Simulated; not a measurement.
HfS:
```
HfS
1.0
    3.39330     0.00000     0.00000
   -1.69665     2.93868     0.00000
    0.00000     0.00000     3.43411
Hf S
1 1
Cartesian
  0.00000   0.00000   0.00000
  1.69665   0.97956   1.71706
```

Relaxed with r²SCAN. Special points in fractions of this cell's reciprocal vectors: Γ (0.000, 0.000, 0.000); M (0.500, 0.000, 0.000); K (0.333, 0.333, 0.000); A (0.000, 0.000, 0.500); L (0.500, 0.000, 0.500); H (0.333, 0.333, 0.500).

List the band energies nearest the Fermi level at these points for r²SCAN in a plane-wave PAW code.

In eV from the Fermi level; about four levels below and three above (degenerate sets whole), none deeper than 8.9 eV; points with the same levels are listed once.

```tsv
k	below	above
Γ	-4.43 -4.43 -4.25 -3.31	1.79 2.66 2.66
M	-8.61 -5.47 -4.16 -2.70	1.58 3.62 3.64
K	-7.93 -6.57 -5.44	0.03 0.38 1.46
A	-3.95 -3.95 -0.09 -0.09	2.12 2.12 2.13
L	-7.38 -7.07 -5.57 -1.39	2.81 4.04 4.07
H	-7.68 -7.06 -5.61 -0.57	2.66 4.07 4.24
```

Space group P-6m2. The first step of the workflow began from a Materials Project structure, measured or hypothetical; the Crystallography Open Database copy checked does not list it. Its standing as an ambient phase is unchecked. The cell was relaxed with r²SCAN under the symmetry of its start; its stability against distortions is not shown here. The run is not spin-polarised. A small band overlap can be real or an error of a semilocal functional. Scalar-relativistic: spin–orbit coupling is off unless named, which matters more the heavier the elements.

Potentials: the later of the program's two PAW sets.
